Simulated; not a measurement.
**MoS2 with phosphorus replacing Mo: do the settings matter for the field gradients?**

This input was run with an electronic-structure code:

```yaml
crystal:
  lattice:
    - [6.338, 0.0, 0.0]
    - [-3.169, 5.4888690092, 0.0]
    - [0.0, 0.0, 12.324]
  atoms:
    - { symbol: P, position: [0.1666666666, 0.3333333334, 0.25] }
    - { symbol: Mo, position: [0.1666666666, 0.8333333334, 0.25] }
    - { symbol: Mo, position: [0.6666666666, 0.3333333334, 0.25] }
    - { symbol: Mo, position: [0.6666666666, 0.8333333334, 0.25] }
    - { symbol: Mo, position: [0.3333333334, 0.1666666666, 0.75] }
    - { symbol: Mo, position: [0.3333333334, 0.6666666666, 0.75] }
    - { symbol: Mo, position: [0.8333333334, 0.1666666666, 0.75] }
    - { symbol: Mo, position: [0.8333333334, 0.6666666666, 0.75] }
    - { symbol: S, position: [0.1666666666, 0.3333333334, 0.623] }
    - { symbol: S, position: [0.1666666666, 0.8333333334, 0.623] }
    - { symbol: S, position: [0.6666666666, 0.3333333334, 0.623] }
    - { symbol: S, position: [0.6666666666, 0.8333333334, 0.623] }
    - { symbol: S, position: [0.3333333334, 0.1666666666, 0.123] }
    - { symbol: S, position: [0.3333333334, 0.6666666666, 0.123] }
    - { symbol: S, position: [0.8333333334, 0.1666666666, 0.123] }
    - { symbol: S, position: [0.8333333334, 0.6666666666, 0.123] }
    - { symbol: S, position: [0.1666666666, 0.3333333334, 0.877] }
    - { symbol: S, position: [0.1666666666, 0.8333333334, 0.877] }
    - { symbol: S, position: [0.6666666666, 0.3333333334, 0.877] }
    - { symbol: S, position: [0.6666666666, 0.8333333334, 0.877] }
    - { symbol: S, position: [0.3333333334, 0.1666666666, 0.377] }
    - { symbol: S, position: [0.3333333334, 0.6666666666, 0.377] }
    - { symbol: S, position: [0.8333333334, 0.1666666666, 0.377] }
    - { symbol: S, position: [0.8333333334, 0.6666666666, 0.377] }
total_charge: 1
kpoints:
  mp_grid: { grid: [4, 4, 2] }
scf:
  occupations: { method: fermi_dirac, width: 0.01 }
hamiltonian:
  xc: pbe
  pseudopotentials: { kind: paw, source: dft }
output:
  forces: true
  stress: true
  populations: true
  efg:
    quadrupole_moments_barn: { Mo: -0.022, S: -0.0694 }
    contact_densities: true
```

```sh
dft run input.yaml --threads 1 --pin off --max-ram 3072MiB --backend cpu --events-out ev --progress --plain --runs-dir out
```

It converged. Of its output the block on the nuclei alone is shown, without the SCF iterations, energies, forces and stress (one atom of each set):

```
--- PAW observables at the nuclei: V_zz in 10²¹ V/m², potentials from the cell's mean, atoms counted from 1 ---
  atom   1  P  V_zz =    -1.399222   η = 0.0000   by run symmetry: allowed
            electrostatic potential = -1494.368644 V   contact ρ = 16122.667461 e/Å³
  atom   2  Mo V_zz =   -11.026546   η = 0.1734   by run symmetry: allowed   C_q = +5.8657 MHz
            electrostatic potential = -6352.874157 V   contact ρ = 619195.749837 e/Å³
  atom   5  Mo V_zz =    -6.798394   η = 0.0132   by run symmetry: allowed   C_q = +3.6165 MHz
            electrostatic potential = -6353.002863 V   contact ρ = 619194.105613 e/Å³
  atom   8  Mo V_zz =    -6.602218   η = 0.0000   by run symmetry: allowed   C_q = +3.5121 MHz
            electrostatic potential = -6352.998122 V   contact ρ = 619194.029487 e/Å³
  atom   9  S  V_zz =    -4.807388   η = 0.0000   by run symmetry: allowed   C_q = +8.0672 MHz
            electrostatic potential = -1636.101386 V   contact ρ = 19868.143580 e/Å³
  atom  10  S  V_zz =    -4.600865   η = 0.0068   by run symmetry: allowed   C_q = +7.7206 MHz
            electrostatic potential = -1636.080053 V   contact ρ = 19867.993546 e/Å³
  atom  13  S  V_zz =    +4.888967   η = 0.9394   by run symmetry: allowed   C_q = -8.2041 MHz
            electrostatic potential = -1635.987128 V   contact ρ = 19869.796935 e/Å³
  atom  16  S  V_zz =    -6.114316   η = 0.0000   by run symmetry: allowed   C_q = +10.2603 MHz
            electrostatic potential = -1635.782353 V   contact ρ = 19868.665523 e/Å³
```

Question: Can these gradients be trusted, and how do they compare with a run on standard settings?

Answer: They agree with the standard run. Against the standard input the change is `hamiltonian.pseudopotentials`: {kind: paw} → {kind: paw, source: dft}. A site carries the number of its first atom; V_zz in 10²¹ V/m².

```
site  V_zz standard  η standard  V_zz here  η here
   P          -1.39        0.00      -1.40    0.00
 Mo2         -10.73        0.20     -11.03    0.17
 Mo5          -6.63        0.01      -6.80    0.01
 Mo8          -6.44        0.00      -6.60    0.00
  S9          -4.79        0.00      -4.81    0.00
 S10          -4.58        0.01      -4.60    0.01
 S13           4.86        0.94       4.89    0.94
 S16          -6.09        0.00      -6.11    0.00
```

The largest change of V_zz is on Mo2, from -10.73 to -11.03. In per cent, |V_zz| changes by +3 on Mo, 0 to +1 on S (all sites that start above 2). The cutoff that the program takes moves with it, from 420 to 600 eV. The changed run reads another set of PAW files. SCF iterations: 14 and 13.

On the reference run: The run isn't spin-polarised, and a state with spin may lie lower. The defect repeats with the cell of 24 atoms, so it feels its images: sites between two images don't show the values beside a lone defect, and zeros or small values of η there can come from the images' arrangement. Mo and S carry a gradient in the pure host already, so the values there aren't the defect's effect alone. A uniform background compensates the cell's charge. The defect cell has no gap above 0.1 eV on its mesh, so the values can hang on the smearing and the k-mesh. Without spin–orbit coupling (the program notes it for Mo) the gradients can shift by some per cent, and by up to a factor of two, as the program warns. The neighbours have not yet relaxed around the defect (largest force 0.80 eV/Å), so a real crystal will differ.

Cost: of two timed runs behind this (inputs of 24 atoms), the shorter took 73 s of wall time and the longer 2.1 min, on one thread of Arm Neoverse V1. The machines were shared, and the program was a development build.
